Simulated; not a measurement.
CrGe8Mo3 and its competing phases

Level of theory: DFT PBE, scalar-relativistic, plane waves, PAW. Settings: cutoff 420 eV, Γ-centred meshes spaced at most about 0.3 Å⁻¹, and about 0.25 Å⁻¹ or finer for metals (2π included), Gaussian smearing. No spin polarisation.

The zero of energy is the elements' standard structures at the same level; no fitted shifts are applied.

Temperature and zero-point effects are left out.

The competitors are the elements and 8 reference phases of this chemical system (from databases or known types: Cr3Ge, Cr3Mo, Cr5Ge3, CrGe, CrMo, Ge2Mo, Ge3Mo5, GeMo3), relaxed at the same level; other known phases may be missing.

The candidate was reached from: Cr/Mo ordered on a cell of Ge2Mo.

```
Cr Ge Mo
1.0
     3.31531    0.00000    0.00000
     0.00000    3.31531    0.00000
     0.00000    0.00000   16.45010
Cr Ge Mo
1 8 3
Direct
  0.50000 0.50000 0.00000
  0.00000 0.00000 0.58163
  0.50000 0.50000 0.83502
  0.00000 0.00000 0.07753
  0.50000 0.50000 0.32894
  0.00000 0.00000 0.41837
  0.50000 0.50000 0.67106
  0.00000 0.00000 0.92247
  0.50000 0.50000 0.16498
  0.00000 0.00000 0.24754
  0.50000 0.50000 0.50000
  0.00000 0.00000 0.75245
```

Question: Into what would it decompose?

Answer: Its formation energy is -0.084 eV/atom. The lowest competing mixture at this composition is this:

```json
{"phase": "Ge", "space group": "-", "source": "element", "share of atoms": "0.1389", "ΔE_f (eV/atom)": "-0.0032"}
{"phase": "Cr3Ge", "space group": "Pm-3n (No. 223)", "source": "Materials Project", "share of atoms": "0.1111", "ΔE_f (eV/atom)": "-0.110"}
{"phase": "Ge2Mo", "space group": "Pnma (No. 62)", "source": "COD", "share of atoms": "0.7500", "ΔE_f (eV/atom)": "-0.162"}
```

The lowest database cell of Ge (-0.0032) lies slightly below the reference, hence the non-zero entry.

The mixture lies at -0.134 eV/atom, and the candidate lies 50 meV/atom above it. The candidate matches no cell in the subsets of the Crystallography Open Database and the Materials Project at hand. It is metastable at best. Whether it is a true minimum wasn't tested by phonons. It holds Ge–Ge pairs (shortest 2.55 Å).
